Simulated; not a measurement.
SiO₂ in space group P4_2/nmc (No. 137; Si on 2a, O on 4d) at seven volumes, plane-wave PAW r²SCAN, shape and atoms relaxed at each. One row is withheld.

| V (Å³/atom) | P (GPa) | gap on the k-mesh (eV) |
|---|---|---|
| 9.920 | 4.53 | 6.13 |
| 10.247 | 2.46 | 6.05 |
| 10.574 | 0.99 | 6.00 |
| 10.901 | -0.02 | 5.96 |
| 11.228 | -0.65 | 5.94 |
| 11.555 | ? | ? |
| 11.882 | -1.22 | 5.93 |

Q: Fit the shown pressures and predict the withheld one.

A: P = (3/2)B₀(x^(7/2) − x^(5/2))[1 + (3/4)(B′ − 4)(x − 1)] with x = (V₀/V)^(2/3). Least squares on the six rows gives V₀ = 10.895 Å³/atom, B₀ = 27.5 GPa, B′ = 13.39. At V = 11.555, x = 0.9615 and P = -1.05 GPa. The run itself gave -1.02 GPa.

Q: Do the same for the gap.

A: A parabola in y = ln(V/V₀) gives E_g = 5.96 + (-1.0)y + (8)y² eV; at y = 0.0588 that is 5.93 eV. The run gave 5.93 eV.

A made-up cell: these elements were put on the sites of a structure type; neither database checked (COD, Materials Project) lists it. It relaxed to a stack of separate sheets of corner-sharing SiO₄ tetrahedra. Nearly all of the volume change is in c, across the gaps between sheets, so B₀ and B′ describe mainly how the sheets are pressed together, not the stiffness of the Si–O bonds within them. No dispersion correction was added to r²SCAN, which holds such sheets together only in part. The phase usual at ambient conditions is quartz (space group No. 152 or 154). The r²SCAN relaxation kept the symmetry of its start; whether a distortion lowers the energy is not shown.

Potentials: the earlier of the program's two PAW sets. The files were generated under PBE; for other functionals the program regenerates the frozen cores, and for LDA and PBEsol the local potential too.
